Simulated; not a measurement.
**AcSi2 (MoSi2-type structure)**

Method: PBE with spin–orbit coupling; two-component spinors; PAW, 600 eV, 10×10×10 k-mesh, Gaussian smearing of 0.05 eV; PAW files: the program's generated set soft_2.

```cif
data_structure
_symmetry_space_group_name_H-M 'I4/mmm'
_symmetry_Int_Tables_number 139
_cell_length_a 4.5109
_cell_length_b 4.5109
_cell_length_c 8.4697
_cell_angle_alpha 90.000
_cell_angle_beta 90.000
_cell_angle_gamma 90.000
_cell_volume 172.34
loop_
_atom_site_label
_atom_site_type_symbol
_atom_site_symmetry_multiplicity
_atom_site_Wyckoff_symbol
_atom_site_fract_x
_atom_site_fract_y
_atom_site_fract_z
_atom_site_occupancy
Ac1 Ac 2 a 0.00000 0.00000 0.00000 1
Si1 Si 4 e 0.00000 0.00000 0.36878 1
```

The start was a prototype's sites filled with these elements, not a measured cell.

The pressure at this geometry is -0.2 GPa.

Task: Which orbitals carry the states at the Fermi level, and how many states are there?

Result: Within 0.1 eV of it: Si 3p 51 %, Ac 6d 35 %, Ac 5f 9 % (shares among the projected shells). The density of states at the Fermi level is about 1.2 states/eV per cell, averaged over 0.3 eV.

Density of states (tetrahedra, averaged over 0.3 eV; states/eV per cell of 3 atoms; energy in eV from the Fermi level; projections on Löwdin-orthogonalised atomic orbitals, summed over sites):

```
    E  total  Si 3p  Ac 6d  Si 3s  Ac 5f j=7/2  Ac 5f j=5/2
-5.80   0.04   0.01   0.01   0.02         0.00         0.00
-5.50   2.66   0.57   0.50   1.32         0.03         0.02
-5.20   1.88   0.37   0.35   0.97         0.04         0.03
-4.90   1.14   0.22   0.18   0.63         0.04         0.02
-4.60   0.71   0.12   0.09   0.42         0.03         0.02
-4.30   0.20   0.03   0.02   0.12         0.01         0.01
-4.00   0.04   0.01   0.00   0.03         0.00         0.00
-3.70   0.00   0.00   0.00   0.00         0.00         0.00
-3.40   0.28   0.18   0.03   0.01         0.01         0.00
-3.10   1.07   0.69   0.13   0.05         0.02         0.01
-2.80   1.50   0.93   0.22   0.10         0.03         0.02
-2.50   2.22   1.44   0.34   0.12         0.04         0.02
-2.20   1.11   0.70   0.22   0.06         0.02         0.01
-1.90   4.79   3.00   1.36   0.13         0.06         0.04
-1.60   2.73   1.74   0.71   0.07         0.05         0.03
-1.30   2.94   1.92   0.66   0.10         0.07         0.05
-1.00   2.41   1.63   0.41   0.12         0.07         0.05
-0.70   1.81   1.16   0.39   0.09         0.05         0.04
-0.40   1.30   0.77   0.33   0.07         0.05         0.04
-0.10   1.20   0.63   0.39   0.05         0.05         0.05
 0.20   1.21   0.56   0.46   0.05         0.06         0.05
 0.50   1.52   0.69   0.57   0.05         0.08         0.07
 0.80   1.79   0.80   0.66   0.06         0.11         0.09
 1.10   2.21   1.04   0.71   0.06         0.16         0.13
 1.40   2.21   1.11   0.65   0.04         0.17         0.14
 1.70   1.64   0.75   0.58   0.02         0.12         0.10
 2.00   1.34   0.45   0.57   0.02         0.10         0.09
 2.30   1.91   0.52   0.85   0.09         0.12         0.11
```

The calculation's cell holds 29 valence electrons, an odd number. Without magnetic order each Kramers pair of bands takes two, so one stays part-filled and the crystal must be a metal.

Wall times with 3 atoms in the input: PBE single point, 42 s; PBE single point with spin-orbit coupling, 69 s. They ran on 2 threads of Arm Neoverse V2. Launch command: `dft run input.yaml --threads 2 --pin off --max-ram 3072MiB --backend cpu --events-out ev --progress --plain --runs-dir out`. The times give a sense of scale, and aren't a controlled comparison. The hosts were shared, and the program was a development build.
